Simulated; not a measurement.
TiPbO$_{3}$ (cubic perovskite)

```
TiPbO3
1.0
    3.93551     0.00000     0.00000
    0.00000     3.93551     0.00000
    0.00000     0.00000     3.93551
Pb Ti O
1 1 3
Direct
  0.00000   0.00000   0.00000
  0.50000   0.50000   0.50000
  0.00000   0.50000   0.50000
  0.50000   0.50000   0.00000
  0.50000   0.00000   0.50000
```

The slice is a {100} plane (indices of the conventional cell) through the point (0.500, 0.500, 0.500) (fractional), spanned by u = [100] and v = [010] in vectors of this cell: u (3.94 Å) and v (3.94 Å, at 90° to u). It covers one period; positions are fractions (u, v).

All values below come from r2SCAN (plane waves to 500 eV, PAW, scalar-relativistic). k mesh 8×8×8. Inside the PAW spheres the values are not all-electron values, and peaks at nuclei hang on which shells count as valence. Spin-orbit coupling is left out, though Pb is heavy. The PAW data are the program's earlier set. This is a high-temperature form of TiPbO3. TiPbO3 is run without spin polarisation. TiPbO3 was relaxed with its symmetry unable to fall.

### Question
What is the valence density on the shortest Ti–O line in this plane (1.97 Å), at its midpoint?

### Answer
0.69 e/Å³.

### Question
What is the ELF at the midpoint of the shortest Ti–O line in this plane (1.97 Å)?

### Answer
0.19.

### Question
Sketch the electrostatic potential energy of an electron, from the cell's mean on this plane as a map.

### Answer
| v \ u | 0.00 | 0.12 | 0.25 | 0.38 | 0.50 | 0.62 | 0.75 | 0.88 |
|---|---|---|---|---|---|---|---|---|
| 0.88 | x | x | 1.1 | x | x | x | 1.1 | x |
| 0.75 | <1.0 | 1.1 | 7.2 | 9.6 | 9.4 | 9.6 | 7.2 | 1.1 |
| 0.62 | x | x | 9.6 | 9.8 | 9.5 | 9.8 | 9.6 | x |
| 0.50 | x | x | 9.4 | 9.5 | 8.8 | 9.5 | 9.4 | x |
| 0.38 | x | x | 9.6 | 9.8 | 9.5 | 9.8 | 9.6 | x |
| 0.25 | <1.0 | 1.1 | 7.2 | 9.6 | 9.4 | 9.6 | 7.2 | 1.1 |
| 0.12 | x | x | 1.1 | x | x | x | 1.1 | x |
| 0.00 | x | x | <1.0 | x | x | x | <1.0 | x |

Values: electrostatic potential energy of an electron, from the cell's mean, in eV. Points within 0.8 Å of a nucleus are blanked (x), as the pseudised field means little there. Values under 1 eV are set to 1. The zero, the cell's mean, hangs on the PAW cores.
